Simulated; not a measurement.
## Profile along the Ni–Ni line in VGaNi6 (space group P4/mmm)

VGaNi$_{6}$ (space group P4/mmm)

Space group P4/mmm (No. 123); a = 3.516 Å, b = 3.516 Å, c = 7.020 Å, α = 90.00°, β = 90.00°, γ = 90.00°

```json
[
 {"atom": "V", "site": "1b", "symmetry": "4/mmm", "x": "0.0000", "y": "0.0000", "z": "0.5000"},
 {"atom": "Ga", "site": "1a", "symmetry": "4/mmm", "x": "0.0000", "y": "0.0000", "z": "0.0000"},
 {"atom": "Ni", "site": "1c", "symmetry": "4/mmm", "x": "0.5000", "y": "0.5000", "z": "0.0000"},
 {"atom": "Ni", "site": "1d", "symmetry": "4/mmm", "x": "0.5000", "y": "0.5000", "z": "0.5000"},
 {"atom": "Ni", "site": "4i", "symmetry": "2mm.", "x": "0.0000", "y": "0.5000", "z": "0.2566"}
]
```

Fields along a shortest Ni–Ni line of a (001) plane (2.49 Å), from Ni to Ni, interpolated on the slice's grid (step about 0.1 Å). All values below come from PBEsol (plane waves to 420 eV, PAW, scalar-relativistic). k mesh 13×13×7. These are valence fields of a PAW run, semicore shells included where kept as valence: close to a nucleus they are smooth pseudo fields. This structure of VGaNi6 comes from the Materials Project and wasn't matched to a measured cell, so whether it has been observed is unchecked. VGaNi6 is run without spin polarisation. VGaNi6 was relaxed with its symmetry unable to fall.

| distance from Ni (Å) | valence electron density (e/Å³) | electron localisation function |
|---|---|---|
| 0.00 | 60.55 | x |
| 0.25 | 34.32 | x |
| 0.50 | 8.00 | x |
| 0.75 | 1.44 | 0.22 |
| 1.00 | 0.45 | 0.19 |
| 1.25 | 0.34 | 0.27 |
| 1.49 | 0.45 | 0.19 |
| 1.74 | 1.44 | 0.22 |
| 1.99 | 8.00 | x |
| 2.24 | 34.32 | x |
| 2.49 | 60.55 | x |

x: too close to a nucleus for the ELF to mean much.

Density on the Ni–Ni line (2.49 Å) at its midpoint: 0.34 e/Å³. ELF at that point: 0.27.
